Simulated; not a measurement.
Input:

Input:
```yaml
crystal:
  lattice:
    - [3.5099999276, 0.0, 0.0]
    - [-1.7549999638, 3.0397491046, 0.0]
    - [0.0, 0.0, 5.56335]
  atoms:
    - { symbol: Lu, position: [0.3333333333, 0.6666666667, 0.75] }
    - { symbol: Lu, position: [0.6666666667, 0.3333333333, 0.25] }
kpoints:
  mp_grid: { grid: [11, 11, 6] }
basis: { xc_grid: 2 }
hamiltonian:
  xc: pbe
  pseudopotentials: { paw: { folder: ./paw }, kind: paw }
scf:
  occupations: { method: gaussian, width: 0.1 }
relax:
  f_tol: 0.02
  max_steps: 150
  cell: {}
output: { eigenvalues: true }
```

Output (shortened):

```
Pseudopotential: Lu, paw, valence charge 25
Functional definition: PBE
Crystal: 2 atoms, lattice volume = 59.358 Å³
Basis set: ecut = 420 eV, 1141 PW (Γ), exchange–correlation on 48×48×80 points (8 copies of the dense FFT grid, shifted against one another)
Bands: 31, of which v1, the nominal top of the filled ones, is band 25 counted from 1 (24 counted from 0)
Symmetry: 24 space group operations
Space group: P63/mmc (ITA 194), of the structure as read, at distance tolerance 3.9e-5 Å
k-points: 64 of 726
SCF iter   1: F=—  HF=-29466.265418 eV  |F-HF|=—  |Δ(HF+E_count)|=         —  Δρ=1.66e-2  dr2=2.36e-1  ethr=3.10e-3  ⟨swp⟩=5.2  Hψ=8456  notcnv=0
preconditioner: auto → Kerker (q_TF=auto, 2.651 Å⁻¹)
SCF iter   2: F=—  HF=-29466.227893 eV  |F-HF|=—  |Δ(HF+E_count)|=   3.75e-2  Δρ=1.16e-2  dr2=1.16e-1  ethr=4.71e-4  ⟨swp⟩=3.0  Hψ=4577  notcnv=0  defer=69
SCF iter   3: F=—  HF=-29466.227745 eV  |F-HF|=—  |Δ(HF+E_count)|=   1.49e-4  Δρ=7.08e-3  dr2=1.60e-2  ethr=2.32e-4  ⟨swp⟩=3.1  Hψ=4108  notcnv=0  defer=69
SCF iter   4: F=—  HF=-29466.213521 eV  |F-HF|=—  |Δ(HF+E_count)|=   1.42e-2  Δρ=2.15e-3  dr2=2.27e-3  ethr=3.19e-5  ⟨swp⟩=3.4  Hψ=5204  notcnv=0  defer=69
SCF iter   5: F=—  HF=-29466.213803 eV  |F-HF|=—  |Δ(HF+E_count)|=   2.82e-4  Δρ=6.28e-4  dr2=2.71e-4  ethr=4.54e-6  ⟨swp⟩=2.0  Hψ=3035  notcnv=0  defer=69
SCF iter   6: F=—  HF=-29466.213212 eV  |F-HF|=—  |Δ(HF+E_count)|=   5.91e-4  Δρ=1.70e-4  dr2=1.74e-5  ethr=5.43e-7  ⟨swp⟩=3.0  Hψ=4434  notcnv=0  defer=69
SCF iter   7: F=—  HF=-29466.213162 eV  |F-HF|=—  |Δ(HF+E_count)|=   5.01e-5  Δρ=1.02e-4  dr2=5.02e-6  ethr=3.48e-8  ⟨swp⟩=3.0  Hψ=4880  notcnv=0  defer=69
SCF iter   8: F=—  HF=-29466.213152 eV  |F-HF|=—  |Δ(HF+E_count)|=   1.04e-5  Δρ=2.12e-5  dr2=1.96e-7  ethr=1.00e-8  ⟨swp⟩=3.0  Hψ=4485  notcnv=0  defer=69
SCF iter   9: F=-29466.213151 eV  HF=-29466.213151 eV  |F-HF|=5.87e-9  |Δ(HF+E_count)|=   2.80e-7  Δρ=2.35e-6  dr2=2.41e-9  ethr=2.00e-10  ⟨swp⟩=14.5  Hψ=14302  notcnv=0
SCF 1 converged in 9 iterations: F = -29466.213151 eV  dr2 = 2.41e-9
relax step   1: F+E_penalty+E_count = -29466.21315124 eV  Δ(F+E_penalty+E_count) = +0.000e0 eV  max|allowed force component| = 3.123e-17 eV/Å  Δτ_max = 0.0000 Å  P = -0.931 GPa  Ω = 59.358 Å³  (9 SCF iters, dr2 threshold 1.00e-7 eV, accepted)
Crystal: 2 atoms, lattice volume = 58.001 Å³
Basis set: ecut = 420 eV, 1105 PW (Γ), exchange–correlation on 48×48×80 points (8 copies of the dense FFT grid, shifted against one another)
iter 1 solved again at ethr=2.53e-7 eV; its pass at ethr=3.10e-3 eV (dr2=1.27e-4 eV) is discarded
SCF iter   1: F=—  HF=-29466.219577 eV  |F-HF|=—  |Δ(HF+E_count)|=         —  Δρ=8.73e-4  dr2=1.99e-4  ethr=2.53e-7  ⟨swp⟩=4.7  Hψ=17822  notcnv=0
preconditioner: auto → Kerker (q_TF=auto, 2.662 Å⁻¹)
SCF iter   2: F=—  HF=-29466.219530 eV  |F-HF|=—  |Δ(HF+E_count)|=   4.72e-5  Δρ=3.15e-4  dr2=3.75e-5  ethr=2.53e-7  ⟨swp⟩=3.1  Hψ=4605  notcnv=0
SCF iter   3: F=—  HF=-29466.219501 eV  |F-HF|=—  |Δ(HF+E_count)|=   2.84e-5  Δρ=3.13e-4  dr2=2.79e-5  ethr=7.50e-8  ⟨swp⟩=3.5  Hψ=5143  notcnv=0
SCF iter   4: F=—  HF=-29466.219499 eV  |F-HF|=—  |Δ(HF+E_count)|=   2.66e-6  Δρ=8.67e-5  dr2=2.97e-6  ethr=5.57e-8  ⟨swp⟩=2.4  Hψ=3618  notcnv=0
SCF iter   5: F=—  HF=-29466.219499 eV  |F-HF|=—  |Δ(HF+E_count)|=   2.14e-7  Δρ=3.32e-5  dr2=2.55e-7  ethr=5.95e-9  ⟨swp⟩=2.9  Hψ=3928  notcnv=0
SCF iter   6: F=-29466.219499 eV  HF=-29466.219499 eV  |F-HF|=3.20e-10  |Δ(HF+E_count)|=   5.69e-8  Δρ=6.19e-6  dr2=1.53e-8  ethr=4.00e-10  ⟨swp⟩=9.3  Hψ=13124  notcnv=0
SCF 2 converged in 6 iterations: F = -29466.219499 eV  dr2 = 1.53e-8
relax step   2: F+E_penalty+E_count = -29466.21949879 eV  Δ(F+E_penalty+E_count) = -6.348e-3 eV  max|allowed force component| = 1.110e-16 eV/Å  Δτ_max = 0.0000 Å  P = +0.090 GPa  Ω = 58.001 Å³  energy of the carried Pulay correction = +4.044e-4 eV  (6 SCF …
Crystal: 2 atoms, lattice volume = 58.112 Å³
iter 1 solved again at ethr=1.90e-8 eV; its pass at ethr=3.10e-3 eV (dr2=9.50e-6 eV) is discarded
SCF iter   1: F=—  HF=-29466.219514 eV  |F-HF|=—  |Δ(HF+E_count)|=         —  Δρ=6.38e-5  dr2=1.15e-6  ethr=1.90e-8  ⟨swp⟩=4.0  Hψ=14408  notcnv=0
preconditioner: auto → Kerker (q_TF=auto, 2.661 Å⁻¹)
SCF iter   2: F=—  HF=-29466.219515 eV  |F-HF|=—  |Δ(HF+E_count)|=   9.78e-7  Δρ=2.32e-5  dr2=2.33e-7  ethr=2.31e-9  ⟨swp⟩=3.1  Hψ=4892  notcnv=0
SCF iter   3: F=—  HF=-29466.219515 eV  |F-HF|=—  |Δ(HF+E_count)|=   1.93e-7  Δρ=2.22e-5  dr2=1.69e-7  ethr=4.66e-10  ⟨swp⟩=3.3  Hψ=4815  notcnv=0
SCF iter   4: F=-29466.219515 eV  HF=-29466.219515 eV  |F-HF|=3.64e-10  |Δ(HF+E_count)|=  4.11e-10  Δρ=6.03e-6  dr2=1.88e-8  ethr=8.13e-11  ⟨swp⟩=9.1  Hψ=14861  notcnv=0
SCF 3 converged in 4 iterations: F = -29466.219515 eV  dr2 = 1.88e-8
relax step   3: F+E_penalty+E_count = -29466.21951476 eV  Δ(F+E_penalty+E_count) = -1.597e-5 eV  max|allowed force component| = 1.041e-16 eV/Å  Δτ_max = 0.0000 Å  P = -0.001 GPa  Ω = 58.112 Å³  energy of the carried Pulay correction = +3.718e-4 eV  (4 SCF …
Crystal: 2 atoms, lattice volume = 58.112 Å³
iter 1 solved again at ethr=2.98e-8 eV; its pass at ethr=3.10e-3 eV (dr2=1.49e-5 eV) is discarded
SCF iter   1: F=—  HF=-29466.219172 eV  |F-HF|=—  |Δ(HF+E_count)|=         —  Δρ=2.78e-5  dr2=9.42e-8  ethr=2.98e-8  ⟨swp⟩=6.5  Hψ=19500  notcnv=0
preconditioner: auto → Kerker (q_TF=auto, 2.661 Å⁻¹)
SCF iter   2: F=—  HF=-29466.219174 eV  |F-HF|=—  |Δ(HF+E_count)|=   1.67e-6  Δρ=2.16e-5  dr2=1.53e-7  ethr=1.88e-10  ⟨swp⟩=3.5  Hψ=5387  notcnv=0
SCF iter   3: F=—  HF=-29466.219174 eV  |F-HF|=—  |Δ(HF+E_count)|=   3.92e-8  Δρ=1.15e-5  dr2=2.99e-8  ethr=1.88e-10  ⟨swp⟩=3.5  Hψ=4808  notcnv=0
SCF iter   4: F=—  HF=-29466.219174 eV  |F-HF|=—  |Δ(HF+E_count)|=   7.11e-9  Δρ=2.87e-6  dr2=2.90e-9  ethr=5.97e-11  ⟨swp⟩=2.0  Hψ=3473  notcnv=0
SCF iter   5: F=—  HF=-29466.219174 eV  |F-HF|=—  |Δ(HF+E_count)|=   1.28e-9  Δρ=8.79e-7  dr2=2.82e-10  ethr=5.81e-12  ⟨swp⟩=3.1  Hψ=4061  notcnv=0
SCF iter   6: F=—  HF=-29466.219174 eV  |F-HF|=—  |Δ(HF+E_count)|=  2.18e-11  Δρ=3.42e-7  dr2=4.43e-11  ethr=1.00e-12  ⟨swp⟩=2.3  Hψ=3406  notcnv=0
SCF iter   7: F=-29466.219174 eV  HF=-29466.219174 eV  |F-HF|=0.00e0  |Δ(HF+E_count)|=  3.64e-12  Δρ=1.55e-7  dr2=9.22e-12  ethr=1.00e-12  ⟨swp⟩=9.3  Hψ=14242  notcnv=0
SCF 4 converged in 7 iterations: F = -29466.219174 eV  dr2 = 9.22e-12
relax step   4: F+E_penalty+E_count = -29466.21917393 eV  Δ(F+E_penalty+E_count) = +3.408e-4 eV  max|allowed force component| = 1.226e-16 eV/Å  Δτ_max = 0.0000 Å  P = -0.007 GPa  Ω = 58.112 Å³  stress off target by 7.84e-3 GPa  SCF on the basis re-selected at …
basis re-selected at this cell: Δ(F+E_penalty+E_count) = +3.408e-4 eV, ΔP = -0.005 GPa vs the last step
the relaxation is at rest under the 24 symmetry operations that the run kept from its start: a minimum is not shown …
SCF converged after 7 iterations
Free energy (F): -29466.219174 eV
Harris-Foulkes:  -29466.219174 eV  (|F-HF|=0.00e0)
Internal energy: -29466.204442 eV  (E = F + TS)
E sigma→0 (E₀):  -29466.211808 eV
Entropy (-TS):   -0.014732 eV (-7.366 meV/atom)
Fermi energy:    13.728213 eV
--- Per-component energies (eV) ---
  E_band       = -6.922168
  E_kinetic    = 833.978152
  E_local      = -13653.372462  (includes V_loc(G=0)·N_el)
  E_nonlocal   = 1359.126488
  E_hartree    = 5698.617899
  E_xc         = -414.833120
  E_vxc        = -504.426960  (∫ρ·V_xc dr)
  E_paw        = -14837.309909  (= ΣΔE_a)
  E_vpaw       = 560.536597  (= ΣTr[D̂ρ^β])
  E_aug_tail   = -0.000030  (compensation charges beyond the density's cutoff)
  E_ewald      = -8452.411459
  E_smearing   = -0.014732  (= −TS)
  E_closure    =  0.000000  (closes the sum)
  Σ components = -29466.219174   (vs F -29466.219174, Δ=0.00e0)
  [band-id]    e_kinetic+e_local+e_nonlocal+2·e_hartree+e_vxc+e_vpaw+e_augmentation_tail = -6.922417   (vs E_band -6.922168, Δ=-2.49e-4)
--- Forces (eV/Å), atoms counted from 1 ---
  atom   1  Lu     0.00000000     0.00000000     0.00000000
  atom   2  Lu     0.00000000     0.00000000     0.00000000
  max |Σ_I F_I| component: 4.63e-18 eV/Å
--- Stress (GPa, compression-positive) ---
       -0.006108       0.000000       0.000000
        0.000000      -0.006108       0.000000
        0.000000       0.000000      -0.007838
  P = ⅓ Tr σ = -0.0067 GPa (-0.067 kbar)
--- Band table (eV; the first three rows and the last of 64) ---
  k-point 0: bands = ["-42.4387", "-42.4025", "-13.3852", "-12.9558", "-12.9558", "-12.8700", "-12.8700", "-12.8341", "7.6959", "8.7785", "8.7864", "8.7951", "8.8184", "8.8184", "8.8247", "8.8247", "8.8355", "8.8355", "8.8444", "8.8689", "8.8689", "8.8863", …
  k-point 1: bands = ["-42.4363", "-42.4049", "-13.3502", "-12.9501", "-12.9501", "-12.8758", "-12.8758", "-12.8731", "7.9025", "8.7726", "8.7907", "8.7966", "8.8069", "8.8069", "8.8262", "8.8262", "8.8409", "8.8409", "8.8427", "8.8749", "8.8749", "8.8866", …
  k-point 2: bands = ["-42.4297", "-42.4116", "-13.2532", "-12.9779", "-12.9345", "-12.9345", "-12.8916", "-12.8916", "8.4912", "8.7707", "8.7810", "8.8002", "8.8002", "8.8117", "8.8117", "8.8117", "8.8368", "8.8602", "8.8602", "8.8797", "8.8797", "8.8874", …
  k-point 63: bands = ["-42.4028", "-42.4028", "-13.2791", "-13.2791", "-13.1287", "-13.1287", "-12.9305", "-12.9305", "8.8100", "8.8100", "8.8156", "8.8156", "8.8223", "8.8223", "8.8272", "8.8272", "8.8410", "8.8410", "8.8452", "8.8452", "8.8669", "8.8669", …
--- Relaxed structure (3 steps of the walk, 3 accepted, 1 SCFs on fresh bases) ---
  F+E_penalty+E_count = -29466.21917393 eV   max|allowed force component| = 1.226e-16 eV/Å   (the final SCF, on the basis selected at the relaxed cell)
  cell:  # Å, volume = 58.1124 Å³
    - [3.5033108970355737, 0.0, 0.0]
    - [-1.7516554485177869, 3.0339562341876567, 0.0]
    - [0.0, 0.0, 5.467395225476955]
  atoms:
    - { symbol: Lu, position: [0.33333333333333326, 0.6666666666666665, 0.75] }
    - { symbol: Lu, position: [0.6666666666666666, 0.33333333333333326, 0.24999999999999997] }
```

Cost: very roughly 29 core-seconds on shared cores.

Space group P6_3/mmc (hcp (Mg type)). Symmetry was held in the PBE relaxation. Spin–orbit coupling is left out wherever it is not named.

Potentials: the earlier of the program's two PAW sets.

The program is a plane-wave DFT code.
